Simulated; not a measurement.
NiBr2:
```
CELL_PARAMETERS angstrom
      1.82501     1.05367     6.17880
     -1.82501     1.05367     6.17880
      0.00000    -2.10734     6.17880
ATOMIC_POSITIONS crystal
  Ni 0.00000 0.00000 0.00000
  Br 0.25688 0.25688 0.25688
  Br 0.74312 0.74312 0.74312
```
Starting moments (μB, in the order of the atoms Ni Br Br): 1.5 0.3 0.3.

Relaxed with r²SCAN+D4. Special points in fractions of this cell's reciprocal vectors: Γ (0.000, 0.000, 0.000); T (0.500, 0.500, 0.500); H2 (0.814, 0.186, 0.500); H0 (0.500, -0.186, 0.186); L (0.500, 0.000, 0.000); S0 (0.343, -0.343, 0.000); S2 (0.657, 0.000, 0.343); F (0.500, 0.000, 0.500).

**Question.** List the band energies nearest the valence-band maximum at these points for plane-wave PAW r²SCAN+D4.

**Answer.** In eV from the valence-band maximum; about four levels below and three above (degenerate sets whole), none deeper than 8.9 eV; points with the same levels are listed once.

```csv
k,below,above
Γ ↑,-0.94 -0.94 -0.92 -0.07 -0.07,4.69 6.20 8.96 8.96
T ↑,-1.03 -1.03 0.00 0.00,6.03 6.38 9.18 9.18
H2 ↑,-1.85 -1.79 -0.80 -0.72,5.92 7.56 9.02
L ↑,-2.20 -1.96 -0.76 -0.34,5.34 7.12 8.85
S0 ↑,-1.82 -1.82 -0.80 -0.74,5.93 7.85 8.81
F ↑,-2.19 -1.98 -0.19 -0.16,4.50 6.53 7.79
Γ ↓,-1.17 -0.70 -0.70 -0.68,2.21 2.21 4.96
T ↓,-1.21 -1.21 -1.07 -0.78 -0.78,2.25 2.25 6.38
H2 ↓,-2.08 -1.32 -1.05 -1.01,1.95 1.99 6.26
L ↓,-2.08 -1.23 -1.13 -1.13,2.06 2.10 5.69
S0 ↓,-2.09 -1.33 -1.03 -1.03,1.94 2.00 6.27
F ↓,-2.10 -1.21 -1.11 -1.10,2.22 2.32 4.79
```

Space group R-3m. The workflow started from an entry of the Crystallography Open Database (COD). Its standing as an ambient phase is unchecked. The cell was relaxed with r²SCAN+D4 under the symmetry of its start; whether a distortion lowers the energy is not shown. Spin order of the final state: ferromagnetic, one of 4 collinear orders compared on coarse meshes. It is not the lowest of them: ferromagnetic layers with moments reversed from one layer to the next came out slightly lower in energy. Other orbital occupations within this spin state were not tried. No Hubbard U is applied. Spin–orbit coupling is left out wherever it is not named.

Potentials: the later of the program's two PAW sets.
